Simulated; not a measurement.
Tb (hcp (Mg type)), relaxed and computed with several functionals (plane waves, PAW).

```
functional  a (Å)  c (Å)  V (Å³/atom)
----------  -----  -----  -----------
PBE+D3(BJ)  3.509  5.629        30.02
PBE         3.588  5.754        32.08
PBEsol      3.474  5.557        29.03
```

The 4f shell is in the valence, and the state reached may lie above the lowest one. Spin orders computed, not proven ground states: Tb, hcp (Mg type) with PBE+D3(BJ) antiferromagnetic; Tb, hcp (Mg type) with PBE antiferromagnetic; Tb, hcp (Mg type) with PBEsol antiferromagnetic. Real terbium is ferromagnetic at low temperature, an order not computed here. All cells were relaxed under the symmetry of their starts (and spin orders); stability against distortions was not tested throughout. No Hubbard U is applied. Scalar-relativistic: spin–orbit coupling is off unless named, which matters more the heavier the elements.

Potentials: the later of the program's two PAW sets.

The program is a plane-wave DFT code.
